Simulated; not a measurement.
ZrRh3, DFT, PBEsol, PAW with the program's default frozen-core files, scalar-relativistic, run on 1 thread of Arm Neoverse V2 on a shared host.

The geometry is COD entry 1539035, unchecked; take it as a test cell. The listed cell was then made from it by scaling, straining or moving an atom.

Command: `dft run input.yaml --threads 1 --pin off --max-ram 4096MiB --backend cpu --events-out ev --progress --plain --runs-dir out`

```yaml
crystal:
  lattice:
    - [3.92, 0.0, 0.0]
    - [0.0, 3.92, 0.0]
    - [0.0, 0.0, 3.8416]
  atoms:
    - { symbol: Zr, position: [0.0, 0.0, 0.0] }
    - { symbol: Rh, position: [0.0, 0.5, 0.5] }
    - { symbol: Rh, position: [0.5, 0.0, 0.5] }
    - { symbol: Rh, position: [0.5, 0.5, 0.0] }
kpoints:
  mp_grid: { grid: [9, 9, 9] }
scf:
  occupations: { method: fermi_dirac, width: 0.08 }
hamiltonian:
  xc: pbesol
  pseudopotentials: { kind: paw }
output:
  forces: true
  stress: true
  eigenvalues: true
  efg: { contact_densities: true }
  write_density: true
  write_potential: true
  elf: true
  volumetric_format: npy
```

(1) How large is the problem that the program sets up?

(2) About how long does it take, and how much memory does it use?

(3) And the same cell and mesh by crystal-made all-electron datasets, asked for forces, stress, eigenvalues, efg, on the same hardware?

Results:

(1) 75 irreducible k-points, 1173 plane waves at Γ, 38 bands.

(2) 10 s of wall time for 6 SCF iterations, with a peak of 0.47 GiB. Times on shared machines scatter by tens of per cent.

(3) 35 s, peak memory 0.95 GiB.
